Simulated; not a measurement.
The cell whose phonons are given is a generated cell of TiB2: the first start was made by placing the elements on the sites of a structure type, and the end was not matched to a known phase here, so it may be hypothetical. Known forms of TiB2 include space group No. 191.

Phonons of a relaxed structure of TiB₂ by density-functional perturbation theory (low response-accuracy setting, no LO–TO term) at Γ and zone-boundary points with q components 0 or ½ of the primitive reciprocal vectors. Method: PBEsol (plane waves to 420 eV, PAW, scalar-relativistic). Γ-centred k-mesh 14×14×14, Fermi–Dirac smearing 0.05 eV. The values are rounded to 5 cm⁻¹; in metals and narrow-gap cells they move by 10 % and more with mesh and smearing.

```yaml
crystal:
  lattice:
    - [1.51218, 0.87305, 7.58853]
    - [-1.51218, 0.87305, 7.58853]
    - [0.00000, -1.74611, 7.58853]
  atoms:
    - { symbol: Ti, position: [0.77692, 0.77692, 0.77692] }
    - { symbol: Ti, position: [0.22308, 0.22308, 0.22308] }
    - { symbol: B, position: [0.04111, 0.04111, 0.04111] }
    - { symbol: B, position: [0.61360, 0.61360, 0.61360] }
    - { symbol: B, position: [0.95889, 0.95889, 0.95889] }
    - { symbol: B, position: [0.38640, 0.38640, 0.38640] }
```

Space group R-3m (No. 166).

Q: Are there soft modes? Where, and how strong?

A: No instability shows at these points (nothing beyond 15i cm⁻¹, the threshold used here). Other wavevectors were not sampled, so this does not prove stability.

Q: Give the phonon wavenumbers.

A: 
```csv
q,wavenumbers (cm⁻¹; i marks imaginary)
Γ,"0 (×3), 60 (×2), 245, 430 (×2), 435 (×3), 515, 520, 620, 870 (×2), 890 (×2)"
"L (½, 0, 0)","215, 225, 230, 255, 265, 270, 430, 475, 480, 485, 490, 600, 700, 720, 775, 795, 835 (×2)"
"F (½, ½, 0)","215, 225, 250 (×2), 255, 275, 430, 475 (×2), 485, 495, 605, 705, 725, 775, 795, 835 (×2)"
"T (½, ½, ½)","20 (×2), 35 (×2), 145, 205, 420, 425 (×2), 440 (×2), 525, 540, 625, 870 (×2), 890 (×2)"
```

No spin polarisation in the result.
